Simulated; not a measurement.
According to DFT-PBEsol with PAW potentials, YGeO in the tetragonal phase (P4/nmm; Y on 2c, Ge on 2a, O on 2c) relaxes to a = 3.433 Å, c = 7.963 Å. Against the elements it lies at -2.04 eV/atom, with no fitted shifts.

Electronic character: metallic (no gap).

An equation-of-state fit gives a bulk modulus of 115 GPa.

The start of the workflow was typed in or built on a structure type; neither database checked (COD, Materials Project) lists it. Its standing as an ambient phase is unchecked. The cell was relaxed with PBEsol under the symmetry of its start; whether a distortion lowers the energy is not shown. No spin polarisation was allowed. The volume moved by -16 % from the start of the relaxation. The references are the lowest solids computed at this level, not always the standard phases (solids in place of the gases). Scalar-relativistic: spin–orbit coupling is off unless named, which matters more the heavier the elements.

Potentials: the earlier of the program's two PAW sets. The files were generated under PBE; for other functionals the program regenerates the frozen cores, and for LDA and PBEsol the local potential too.
